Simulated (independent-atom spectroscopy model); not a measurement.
# Data sheet for HS₂NO₄F₂ from an independent-atom model

Density 2.09 g/cm³ (from a DFT-relaxed cell); formula mass 181 g/mol; mass fractions H 0.6 %, S 35.4 %, N 7.7 %, O 35.3 %, F 21.0 %.

**Ion backscattering.** Simulated ion backscattering from a thin film (Rutherford cross sections with L'Ecuyer screening, mean atomic weights, no energy loss or resonances); ideal resolution, and atoms about as light as the ion give no peak.

Conditions: 2.3 MeV ⁴He ions, scattering angle 150°.

| energy (keV) | assignment | relative intensity | kinematic factor | cross section (b/sr) |
| --- | --- | --- | --- | --- |
| 767 | N | 8.5 | 0.3333 | 0.0475 |
| 885 | O | 45.9 | 0.3848 | 0.0643 |
| 1035 | F | 30.1 | 0.4498 | 0.0842 |
| 1440 | S | 100.0 | 0.6259 | 0.280 |

**Neutron scattering length density.** Computed from tabulated neutron scattering lengths and cross sections; absorption goes as the wavelength, and magnetic scattering is left out.

Wavelength 2.5 Å, hydrogen as deuterium at the same cell volume (the density given is that of the natural compound).

| Quantity | Value |
| --- | --- |
| Scattering length density | 3.91 × 10⁻⁶ Å⁻² |
| Critical q | 0.0140 Å⁻¹ |
| Absorption coefficient | 0.0288 cm⁻¹ |
| Incoherent coefficient | 0.0178 cm⁻¹ |
| N × coherent cross section (no crystal structure) | 0.303 cm⁻¹ |
| 1/e length, absorption and incoherent | 215 mm |
| X-ray scattering length density at Cu Kα (rₑNΣf₁, Henke) | 17.8 × 10⁻⁶ Å⁻² |
